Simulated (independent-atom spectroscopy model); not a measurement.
## Data sheet for PrSn₃ from an independent-atom model

Density 7.823 g/cm³ (from a cell in the Crystallography Open Database); formula mass 497 g/mol; mass fractions Pr 28.4 %, Sn 71.6 %.

**Electron mean free paths.** Computed with TPP-2M (inelastic) and free-atom Dirac partial waves (elastic, transport); the effective attenuation length for overlayers is L = λ(1 − 0.738 ω) with albedo ω = λ/(λ + λ_tr). The TPP-2M gap parameter is set to 0, which shortens the paths if the solid is an insulator. Both formulas are extrapolated above 2 keV.

TPP-2M valence count per formula unit: 21; free-electron plasmon energy 16.6 eV.

```tsv
energy (eV)	inelastic λ (nm)	elastic (nm)	transport (nm)	albedo	attenuation length (nm)
100	0.535	0.365	1.01	0.347	0.398
300	0.904	0.509	1.65	0.354	0.667
500	1.26	0.639	2.31	0.353	0.934
700	1.60	0.752	3.12	0.339	1.20
1400	2.70	1.07	6.68	0.288	2.12
3960	6.19	1.88	26.1	0.191	5.31
5000	7.49	2.14	36.2	0.171	6.55
7730	10.8	2.80	68.9	0.135	9.70
```

**X-ray optical constants.** Computed refractive index n = 1 − δ + iβ (Henke tables, independent atoms, no near-edge structure). The attenuation length counts photoabsorption alone, and no critical angle is given where β exceeds 0.3 δ.

```
hν (eV)          δ          β  attenuation length (μm)  critical angle (°)
  91.84  5.047e-02  5.815e-02                   0.0185                   –
    156  2.966e-02  7.153e-03                   0.0884                14.0
  183.3  1.781e-02  2.965e-03                    0.182                10.8
    196  1.471e-02  2.616e-03                    0.192                9.83
   1740  3.966e-04  1.228e-04                    0.462                   –
 2293.2  2.336e-04  4.843e-05                    0.888                1.24
   6980  2.708e-05  4.557e-06                     3.10               0.422
12398.4  8.877e-06  5.565e-07                     14.3               0.241
```

The total electron density is 1.98 per Å³.

**Photoelectron survey.** Peak areas are calculated for a homogeneous solid (computed cross sections, dipole angular factors, TPP-2M paths, tabulated binding energies of the elements, no chemical shifts). The TPP-2M gap parameter is set to 0, which shortens the paths if the solid is an insulator. Listed are full shells bound by more than 14 eV, with kinetic energy above 150 eV and area above 1 % of the strongest (a doublet is listed only if both partners pass the cuts on binding and kinetic energy, and then whole if its stronger partner passes 1 %); Auger lines and the 2s levels of N, O and F are left out, and shallow levels are bands in real solids.

Conditions: photon energy 1486.7 eV, 45° between source and analyser.

| binding energy (eV) | assignment | relative intensity |
| --- | --- | --- |
| 22.3 | Pr 5p | 1.9 |
| 23.9 | Sn 4d5/2 | 14.3 |
| 24.9 | Sn 4d3/2 | 9.9 |
| 83.6 | Sn 4p | 21.9 |
| 115.1 | Pr 4d | 21.4 |
| 137.1 | Sn 4s | 6.1 |
| 217.6 | Pr 4p3/2 | 8.1 |
| 236.3 | Pr 4p1/2 | 3.9 |
| 304.5 | Pr 4s | 3.0 |
| 484.9 | Sn 3d5/2 | 100.0 |
| 493.2 | Sn 3d3/2 | 68.6 |
| 714.6 | Sn 3p3/2 | 51.0 |
| 756.5 | Sn 3p1/2 | 24.0 |
| 884.7 | Sn 3s | 14.1 |
| 928.8 | Pr 3d5/2 | 50.2 |
| 948.3 | Pr 3d3/2 | 34.0 |

**X-ray fluorescence.** Simulated primary fluorescence of a thick homogeneous sample (Sherman equation, xraylib cascade cross sections); no secondary enhancement or detector response. Only a fixed set of main lines is modelled (Kα, Kβ; from Sc Lℓ, Lη, Lα, Lβ1-4,6,15, Lγ1-3; from Gd Mα and Mβ, which are rough), and Siegbahn partners within 80 eV are merged at their weighted mean. Lines under 1 keV or 0.3 % are left out.

Conditions: 20.216 keV photons, incidence 45°, take-off 45° from the surface.

```
energy (keV)  assignment  relative intensity  depth (μm)
       3.045       Sn Lℓ                 2.8         1.2
       3.272       Sn Lη                 1.2         1.5
       3.443    Sn Lα1,2               100.0         1.7
       3.663      Sn Lβ1                53.7         1.9
       3.734    Sn Lβ3,4                52.0         2.0
       3.792      Sn Lβ6                0.95         2.1
       3.905   Sn Lβ2,15                15.9         2.2
       4.132      Sn Lγ1                 3.9         1.2
       4.376    Sn Lγ2,3                 5.3         1.0
       4.453       Pr Lℓ                 2.8         1.1
       4.929       Pr Lη                 1.3         1.2
       5.031    Pr Lα1,2                83.0         1.3
       5.489      Pr Lβ1                61.5         1.6
       5.497      Pr Lβ4                13.8         1.6
       5.593      Pr Lβ3                21.8         1.7
       5.660      Pr Lβ6                 1.0         1.7
       5.851   Pr Lβ2,15                19.7         1.9
       6.327      Pr Lγ1                12.1         1.9
       6.610    Pr Lγ2,3                 9.7         1.9
```

The depth is the 1/e sampling depth of each line in this geometry.
